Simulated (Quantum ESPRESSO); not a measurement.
Field gradients of B$_{6}$As from a PBE PAW density (pw.x of a modified build of Quantum ESPRESSO, JTH datasets) with the all-electron reconstruction of Petrilli and co-workers. The input of pw.x:

```
&CONTROL
  calculation = 'scf'
  prefix = 'x'
  pseudo_dir = './pseudo'
  outdir = './out'
  tprnfor = .true.
/
&SYSTEM
  ibrav = 0
  nat = 14
  ntyp = 2
  ecutwfc = 40
  ecutrho = 160
  occupations = 'fixed'
  nbnd = 37
/
&ELECTRONS
  conv_thr = 1e-11
/
ATOMIC_SPECIES
B 10.810 B.GGA_PBE-JTH.UPF
As 74.922 As.GGA_PBE-JTH.UPF
CELL_PARAMETERS angstrom
    3.068419926613     1.771553070617     3.964937000000
   -3.068419926613     1.771553070617     3.964937000000
    0.000000000000    -3.543106141234     3.964937000000
ATOMIC_POSITIONS crystal
B      0.015280000000     0.015280000000     0.324880000000
B      0.984720000000     0.984720000000     0.675120000000
B      0.324880000000     0.015280000000     0.015280000000
B      0.675120000000     0.984720000000     0.984720000000
B      0.015280000000     0.324880000000     0.015280000000
B      0.984720000000     0.675120000000     0.984720000000
B      0.821860000000     0.272470000000     0.821860000000
B      0.178140000000     0.727530000000     0.178140000000
B      0.821860000000     0.821860000000     0.272470000000
B      0.178140000000     0.178140000000     0.727530000000
B      0.272470000000     0.821860000000     0.821860000000
B      0.727530000000     0.178140000000     0.178140000000
As     0.600550000000     0.600550000000     0.600550000000
As     0.399450000000     0.399450000000     0.399450000000
K_POINTS automatic
5 5 5 0 0 0
```
The cell comes from the Materials Project (a computed structure). It is B6As in R-3m; whether this form has been observed was not checked. Stability against distortions was not tested. Forces on the atoms reach 0.10 eV/Å at this level.

Vzz is the sum of three terms, each taken along its main axis: the smooth valence density, the ions (nucleus and frozen core) with the augmentation charges of all other spheres, and the all-electron minus smooth density in the atom's own sphere. The split hangs on the datasets.  Cores are frozen. Against all-electron runs on small test molecules, this scheme's |Vzz| missed by +19 % on B, −8 % on As. Where η passes 0.9 the sign of Vzz means little.

```tsv
site	smooth valence density	ions and other spheres	own sphere	Vzz (a.u.)
B1 (atoms 1, 2, 3, 4, 5, 6)	-0.287	0.204	…	…
As (atoms 13, 14)	0.117	-0.061	…	…
```

Task: Complete the blanks.

Result: 
- B1 (atoms 1, 2, 3, 4, 5, 6), own sphere: -0.066
- B1 (atoms 1, 2, 3, 4, 5, 6), Vzz (a.u.): -0.149
- As (atoms 13, 14), own sphere: 1.795
- As (atoms 13, 14), Vzz (a.u.): 1.851
